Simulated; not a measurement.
**Structures of CsPdCl$_{3}$: which is lowest?**

Plane-wave DFT with scalar-relativistic PAW potentials, cutoff 420 eV, Γ-centred meshes chosen by cell and gap, Gaussian smearing with energies taken to zero width. Every cell was relaxed (cell and atoms) in a run of its own, within the symmetry of its start. Functional: PBE.

Relaxed structures (starts from databases or built by putting these elements on another compound's sites):
A. R-3c, 10 atoms in the computed cell, a = 7.566 Å, c = 28.430 Å; sites (symmetry × multiplicity) Cs -3. × 6, Pd 32 × 6, Cl .2 × 18; start: built
B. R-3, 10 atoms in the computed cell, a = 6.967 Å, c = 22.804 Å; sites (symmetry × multiplicity) Cs 3. × 6, Pd 3. × 6, Cl 1 × 18; start: built

Task: Rank them by energy. Could pressure change the order?

Result:
| structure | group | E − E(lowest) (meV/atom) | V (Å³/atom) | gap on mesh (eV) |
| --- | --- | --- | --- | --- |
| B | R-3 | 0.0 | 31.95 | 0.37 |
| A | R-3c | 71 | 46.99 | 0.66 |

B is lowest, 71 meV/atom under A. The lowest is also the densest of these, so pressure wouldn't bring one of the others in at first order. Other structures may lie lower than all of these, and vibrations aren't counted.

Spin-orbit coupling is left out, which matters for the bands of heavy elements. Magnetic cells started from one order each; another order can shift an energy by tens of meV per atom.

Of two timed runs behind this (PBE cell relaxation; inputs of 10 atoms), the shorter took 5.3 min of wall time and the longer 23 min, on one thread of Arm Neoverse V1 or Arm Neoverse V2. Launch command: `dft run input.yaml --threads 1 --pin off --max-ram 2560MiB --backend cpu --events-out ev --progress --plain --runs-dir out`. The hosts were shared, and the program was a development build.
